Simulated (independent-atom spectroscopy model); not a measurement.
**X-ray reflectivity of LiNbO₃ / IrO₂ / TiN / Hf / Al₂O₃**

Model calculation of the specular X-ray reflectivity by Parratt recursion with Névot-Croce roughness and Henke factors; no beam divergence or background; θ is the grazing angle of incidence, not 2θ. Photon energy 8047.8 eV; layers from the top.

```
 layer  density (g/cm³)  thickness (nm)  roughness of its top (nm)
LiNbO₃              4.4            5.59                       0.19
  IrO₂            11.16            3.11                       0.93
   TiN             5.08            3.98                       0.72
    Hf            11.57            4.71                       0.61
 Al₂O₃             3.95       substrate                       0.54
```

```tsv
θ (°)	log₁₀ R
0.1	-0.01
0.15	-0.02
0.2	-0.03
0.25	-0.04
0.3	-0.08
0.35	-0.18
0.4	-0.59
0.45	-3.16
0.5	-1.43
0.55	-1.38
0.6	-1.48
0.65	-1.45
0.7	-1.44
0.75	-1.59
0.8	-1.92
0.85	-2.43
0.9	-2.73
0.95	-2.71
1	-2.89
1.05	-3.51
1.1	-5.31
1.15	-3.63
1.2	-3.50
1.25	-3.94
1.3	-5.17
1.35	-3.71
1.4	-3.36
1.45	-3.36
1.5	-3.66
1.55	-4.53
1.6	-4.81
1.65	-3.99
1.7	-3.84
1.75	-3.98
1.8	-4.34
1.85	-4.59
1.9	-4.49
1.95	-4.52
2	-4.84
2.05	-5.24
2.1	-4.84
2.15	-4.57
2.2	-4.59
2.25	-4.87
2.3	-5.29
2.35	-5.12
2.4	-4.84
2.45	-4.81
2.5	-5.00
2.55	-5.36
2.6	-5.46
2.65	-5.25
2.7	-5.17
2.75	-5.26
2.8	-5.41
2.85	-5.45
2.9	-5.40
2.95	-5.42
3	-5.55
3.05	-5.67
```

The reflectivity stays below one half from 0.4° on. Away from its ends the grid shows 11 minima deeper than 0.02 in log₁₀ R, and log₁₀ R is -5.7 at 3.05°.
